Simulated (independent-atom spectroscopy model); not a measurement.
# LaCeMo₁₂S₁₆: ion backscattering

Material: LaCeMo₁₂S₁₆, density 5.812 g/cm³ (from a DFT-relaxed cell). Calculated for a thin film: kinematic factor at the mean atomic weight, Rutherford cross section in the laboratory frame with L'Ecuyer screening, area = atoms × cross section. Energy loss, isotope splitting and nuclear resonances are left out, resolution is ideal, and atoms about as light as the ion give no peak.

Conditions: 0.3 MeV ¹H ions, scattering angle 120°.

```
energy (keV)  assignment  relative intensity  kinematic factor  cross section (b/sr)
       273.0           S                19.7            0.9100                  6.50
       290.7          Mo               100.0            0.9690                  44.1
       293.5          La                15.2            0.9785                  80.2
       293.6          Ce                15.7            0.9787                  82.9
```
